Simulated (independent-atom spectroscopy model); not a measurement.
# X-ray reflectivity of AlAs / Si

Calculated: specular X-ray reflectivity by Parratt recursion with Névot-Croce roughness and Henke factors; no beam divergence or background; θ is the grazing angle of incidence, not 2θ. Photon energy 8047.8 eV; layers from the top.

```tsv
layer	density (g/cm³)	thickness (nm)	roughness of its top (nm)
AlAs	3.3	3.96	0.19
Si	2.33	substrate	0.99
```

(θ (°), log₁₀ R): (0.100, -0.01), (0.150, -0.02), (0.200, -0.04), (0.250, -0.75), (0.300, -1.23), (0.350, -1.54), (0.400, -1.79), (0.450, -2.00), (0.500, -2.19), (0.550, -2.37), (0.600, -2.54), (0.650, -2.71), (0.700, -2.86), (0.750, -3.02), (0.800, -3.16), (0.850, -3.31), (0.900, -3.44), (0.950, -3.56), (1.000, -3.67), (1.050, -3.77), (1.100, -3.86), (1.150, -3.94), (1.200, -4.01), (1.250, -4.08), (1.300, -4.14), (1.350, -4.20), (1.400, -4.26), (1.450, -4.32), (1.500, -4.38), (1.550, -4.44), (1.600, -4.50), (1.650, -4.56), (1.700, -4.61), (1.750, -4.67), (1.800, -4.73), (1.850, -4.79), (1.900, -4.84), (1.950, -4.90), (2.000, -4.95), (2.050, -5.00)

The reflectivity stays below one half from 0.25° on. Away from its ends the grid shows no minima deeper than 0.02 in log₁₀ R, and log₁₀ R is -5.0 at 2.05°.
